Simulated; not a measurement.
Input and command of a calculation (plane waves; scalar-relativistic PAW potentials unless the input names others):

```yaml
crystal:
  lattice:
    - [-3.7309127336, 3.7309127336, 0.0]
    - [-0.0018918269, 3.7290209067, -3.7263587789]
    - [-3.7290209067, 0.0018918269, -3.7263587789]
  atoms:
    - { symbol: Cr, position: [0.0, 0.0, 0.0], spin: 0.597 }
    - { symbol: Cr, position: [0.5, 0.5, 0.5], spin: 0.597 }
    - { symbol: Ru, position: [0.0, 0.5, 0.0] }
    - { symbol: Rh, position: [0.5, 0.0, 0.5], spin: -0.2 }
    - { symbol: Ru, position: [0.5, 0.0, 0.0] }
    - { symbol: Ru, position: [0.0, 0.5, 0.5] }
    - { symbol: Rh, position: [0.5, 0.5, 0.0], spin: -0.2 }
    - { symbol: Ru, position: [0.0, 0.0, 0.5] }
basis:
  ecutwfc: 420
kpoints:
  mp_grid: { grid: [8, 8, 8] }
hamiltonian:
  xc: pbesol
scf:
  occupations: { method: gaussian, width: 0.1 }
  max_iter: 3
output:
  forces: true
  eigenvalues: true
  stress: true
magnetization:
  spin_polarized: true
```

```bash
dft run input.yaml --threads 1 --pin off --max-ram 2560MiB --backend cpu --events-out ev --progress --plain --runs-dir out
```

Abridged log:
```
Pseudopotentials: kind: paw
Pseudopotential: Cr, paw, valence charge 14, recommended cutoff 420 eV (normal)
Pseudopotential: Ru, paw, valence charge 16, recommended cutoff 420 eV (normal)
Pseudopotential: Rh, paw, valence charge 17, recommended cutoff 420 eV (normal)
Functional definition: PBEsol
Crystal: 8 atoms, lattice volume = 103.634 Å³
Basis set: ecut = 420 eV, 2085 PW (Γ), exchange–correlation on 72×72×72 points (8 copies of the dense FFT grid, shifted against one another)
Bands: 77, of which v1, the nominal top of the filled ones, is band 63 counted from 1 (62 counted from 0)
Symmetry: 8 space group operations
Space group: Imma (ITA 74), of the structure as read, at distance tolerance 4.7e-5 Å
Magnetic group: BNS 74.554 (UNI 652), of the structure as read, at distance tolerance 4.7e-5 Å
k-points: 95 of 512
Initial density: superposition of atomic densities (chi_scale 0.1, normalization cell, long waves kept (reshape's long-wave potential 0.00 eV rms))
Starting moments: Σ|m| = 1.594 μB on 4 of 8 sites
Initial wavefunctions: pseudopotential atomic-orbital guess
Functional: x = pbesol(κ = 0.804, μ = 0.12345679), c = pbesol(β = 0.046)
SCF iter   1: F=—  HF=-42652.086711 eV  |F-HF|=—  |Δ(HF+E_count)|=         —  Δρ=8.10e-2 (↑8.10e-2 ↓7.98e-2) dr2=2.67e1  dr2_m=7.07e-2  M=0.501 μB ∫|m|=0.954 μB  β_m=0.30  ethr=3.10e-3  ⟨swp⟩=4.2  Hψ=120593  notcnv=0
Mixer restart at iter 1: flushing history
spin=Collinear: Kerker preconditioning applied to the charge; magnetization (m = ρ↑ − ρ↓) channel mixes plain (no charge-response kernel on spin).
SCF iter   2: F=—  HF=-42645.331098 eV  |F-HF|=—  |Δ(HF+E_count)|=    6.76e0  Δρ=5.09e-2 (↑5.09e-2 ↓5.05e-2) dr2=1.07e1  dr2_m=2.18e-2  M=0.516 μB ∫|m|=1.078 μB  β_m=0.54  ethr=3.10e-3  ⟨swp⟩=4.1  Hψ=104944  notcnv=0
SCF iter   3: F=—  HF=-42641.613568 eV  |F-HF|=—  |Δ(HF+E_count)|=    3.72e0  Δρ=1.21e-2 (↑1.09e-2 ↓1.21e-2) dr2=4.61e-1  dr2_m=2.54e-3  M=0.493 μB ∫|m|=1.263 μB  β_m=0.73  ethr=3.10e-3  ⟨swp⟩=6.0  Hψ=109042  notcnv=0
```

Q: What should be changed?

A: The fault is too few SCF iterations (scf.max_iter: not typed → 3, the first being the value of the sound run). Setting it back cures it. The log, from which this was withheld above, says: «Error: did not converge after 3 iterations: dr2 = 4.61e-1 (threshold 1.00e-7), under the density mixer `msr1`, which `scf.mixing.algorithm: auto` chose by the deck's other keys (type `scf.mixing.algorithm: msr1` to keep it); raise `scf.max_iter`, which need not help a stalled SCF, or adjust the mixing (`scf.mixing`) or, under a smearing, its width (`scf.occupations.width` …» The run stopped without converging. A reference run on usual settings, whose relaxation ended at this geometry, converged, and the end of its own relaxation has pressure 0.00 GPa, largest force 0.000 eV/Å, no gap on the mesh.

It took 92 s on 1 thread of Arm Neoverse V2, on a shared host, peak memory 1.1 GiB.